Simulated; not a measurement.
LaGe2Ru2:
```
LaGe2Ru2
1.0
   -2.16261     2.16261     5.09643
    2.16261    -2.16261     5.09643
    2.16261     2.16261    -5.09643
La Ge Ru
1 2 2
Cartesian
  0.00000   0.00000   0.00000
  0.00000   0.00000   6.48045
  0.00000   0.00000   3.71240
  2.16261   0.00000   2.54821
  0.00000   2.16261   2.54821
```

Relaxed with PBE. Special points in fractions of this cell's reciprocal vectors: Γ (0.000, 0.000, 0.000); X (0.000, 0.000, 0.500); P (0.250, 0.250, 0.250); N (0.000, 0.500, 0.000); M (0.500, 0.500, -0.500); S (0.295, 0.705, -0.295); S0 (-0.295, 0.295, 0.295); R (-0.090, 0.090, 0.500); G (0.500, 0.500, -0.090).

**Question.** List the band energies nearest the Fermi level at these points for PBE in a plane-wave PAW code.

**Answer.** In eV from the Fermi level; about four levels below and three above (degenerate sets whole), none deeper than 8.9 eV; points with the same levels are listed once.

```json
[
 {"k": "Γ", "below": "-0.51 -0.51 -0.37 -0.20 -0.13", "above": "1.06 1.75 1.75"},
 {"k": "X", "below": "-1.46 -0.70 -0.55 -0.51", "above": "0.12 1.44 1.53"},
 {"k": "P", "below": "-0.53 -0.52 -0.29 -0.29", "above": "1.50 1.50 2.09"},
 {"k": "N", "below": "-1.54 -1.37 -0.81 -0.37", "above": "0.91 1.77 2.17"},
 {"k": "M", "below": "-2.19 -2.12 -2.12 -0.14", "above": "0.36 0.36 1.06"},
 {"k": "S", "below": "-1.55 -1.30 -1.27 -1.22", "above": "1.05 1.12 1.20"},
 {"k": "R", "below": "-1.87 -1.60 -1.17 -0.56", "above": "0.11 0.18 1.46"}
]
```

Space group I4/mmm. The first step of the workflow began from a Materials Project structure, measured or hypothetical; the Crystallography Open Database copy checked does not list it. Its standing as an ambient phase is unchecked. The PBE relaxation kept the symmetry of its start; whether a distortion lowers the energy is not shown. No spin polarisation was allowed. Scalar-relativistic: spin–orbit coupling is off unless named, which matters more the heavier the elements.

Potentials: the later of the program's two PAW sets.
